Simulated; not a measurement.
# FrBr in the CsCl-type structure

Level of theory: DFT, PBE, scalar-relativistic, no spin polarisation; plane waves to 600 eV with PAW datasets, 8×8×8 k-mesh, Gaussian smearing of 0.05 eV; PAW files: the program's generated set soft_2.

```xyz
2
Lattice="4.4703 0.0000 0.0000 0.0000 4.4703 0.0000 0.0000 0.0000 4.4703" Properties=species:S:1:pos:R:3 pbc="T T T"
Fr    0.0000    0.0000    0.0000
Br    2.2352    2.2352    2.2352
```

The cell came from substitution into a structure type; whether the compound takes it is for experiment to say.

Cell and atoms are those of this level's equilibrium.

The cell has space group Pm-3m (read at 0.01 Å). In it the stress is 0.01, 0.01, 0.01, 0.00, 0.00, 0.00 GPa and the largest force component 0.000 eV/Å. Each change below starts from this cell, without further relaxation. Stress is in GPa, positive in compression, in the order xx, yy, zz, yz, xz, xy; energies are counted from the cell above.

Problem. What happens when atom 1 (Fr) is moved by 0.20 Å along y?

Solution. The energy changes by 10.9 meV per cell, and the force on it along the shift is -0.110 eV/Å (−F/u = 0.55 eV/Å²). Stress: 0.16, 0.12, 0.16, 0.00, 0.00, 0.00.
```
atom  Fx (eV/Å)      Fy     Fz
 Fr1      0.000  -0.110  0.000
 Br2      0.000   0.110  0.000
```
In a harmonic crystal the energy would rise by −½F·u = ½ × 0.55 × 0.20² eV = 11.0 meV, which matches.

Problem. What stress follows from an engineering strain of 1 % in xx, atoms carried along?

Solution. -0.23, -0.04, -0.04, 0.00, 0.00, 0.00 GPa; the energy changes by 0.6 meV per cell. The gap on the mesh goes from 3.72 eV to 3.69 eV.
The change of the stress over the strain gives a clamped-atom stiffness of about 25 GPa for this component, a secant value that lies under the elastic constant in tension and over it in compression, by several per cent for each per cent of strain.

Problem. What stress follows from an engineering strain of -1 % in zz, atoms carried along?

Solution. 0.07, 0.07, 0.27, 0.00, 0.00, 0.00 GPa; the energy changes by 0.8 meV per cell.
The change of the stress over the strain gives a clamped-atom stiffness of about 26 GPa for this component, a secant value that lies under the elastic constant in tension and over it in compression, by several per cent for each per cent of strain.

Problem. All atoms and the cell are disturbed at random:
```xyz
2
Lattice="4.4898 0.0641 0.0359 0.0641 4.4225 -0.0073 0.0359 -0.0073 4.4204" Properties=species:S:1:pos:R:3 pbc="T T T"
Fr   -0.0140    0.0430   -0.0277
Br    2.3089    2.1967    2.2522
```
Give the energy change, the stress and the forces.

Solution. 7.4 meV per cell; stress 0.09, 0.39, 0.41, 0.01, -0.08, -0.18 GPa. The gap on the mesh goes from 3.72 eV to 3.76 eV.
```tsv
atom	Fx (eV/Å)	Fy	Fz
Fr1	0.025	-0.056	0.031
Br2	-0.025	0.056	-0.031
```

Problem. All atoms and the cell are disturbed at random:
```xyz
2
Lattice="4.5566 -0.0896 0.0612 -0.0896 4.4815 -0.0142 0.0612 -0.0142 4.5041" Properties=species:S:1:pos:R:3 pbc="T T T"
Fr    0.0116   -0.0195    0.0427
Br    2.2525    2.2084    2.2329
```
Give the energy change, the stress and the forces.

Solution. 7.3 meV per cell; stress -0.42, -0.10, -0.20, -0.03, -0.09, 0.14 GPa. The gap on the mesh goes from 3.72 eV to 3.63 eV.
```tsv
atom	Fx (eV/Å)	Fy	Fz
Fr1	0.003	0.015	-0.037
Br2	-0.003	-0.015	0.036
```

1 move too small to change the energy by 0.15 meV is left out.

Kohn–Sham gaps of semilocal functionals lie under measured ones, often by a third or more. For elements this heavy, spin–orbit coupling would shift levels and gaps; it isn't included here.

Time and hardware: 6 timed runs behind this (PBE single point; inputs of 2 atoms) took 8.5 to 42 s of wall time each (median 17 s), on 2 threads (processor not recorded). The program was a development build.
